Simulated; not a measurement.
LuIn3 (Cu3Au type)

```
CELL_PARAMETERS angstrom
      4.52035     0.00000     0.00000
      0.00000     4.52035     0.00000
      0.00000     0.00000     4.52035
ATOMIC_POSITIONS crystal
  Lu 0.00000 0.00000 0.00000
  In 0.50000 0.00000 0.50000
  In 0.00000 0.50000 0.50000
  In 0.50000 0.50000 0.00000
```

The slice is a {210} plane (indices of the conventional cell) through the point (0.500, 0.500, 0.000) (fractional), spanned by u = [100] and v = [021] in vectors of this cell: u (4.52 Å) and v (10.11 Å, at 90° to u). It covers one period; positions are fractions (u, v).

Method: PBEsol (plane waves to 420 eV, PAW, scalar-relativistic). k mesh 10×10×10. Near the nuclei the fields are pseudised (PAW); where an atom keeps semicore shells as valence, they peak there. LuIn3 is run without spin polarisation. LuIn3 was relaxed with its symmetry unable to fall.

**Question.** Predict the map of the electrostatic potential energy of an electron, from the cell's mean on the slice.

**Answer.** 
```
|xxx489984xx|
|xx06666660x|
|34663003664|
|77740000477|
|56630000366|
|01440000441|
|00364334630|
|00477667740|
|24675335764|
|77740xx0477|
|8860xxxx068|
|9860xxxx068|
|8860xxxx068|
|77740xx0477|
|24675335764|
|00477667740|
|00364334630|
|01440000441|
|56630000366|
|77740000477|
|34663003664|
|xx06666660x|
|xxx489984xx|
|xxx289982xx|
```
Scale: ten equal steps from 2.00 (start of '0') to 10.02 (end of '9'), in the order '0123456789'. Values: electrostatic potential energy of an electron, from the cell's mean, in eV. The map has 11 points along u (one character each, u = 0 at the left) and 24 along v (v = 0 in the bottom row). Points within 1 Å of a nucleus are blanked (x), as the pseudised field means little there. Values under 2 eV are set to 2. The zero, the cell's mean, hangs on the PAW cores.
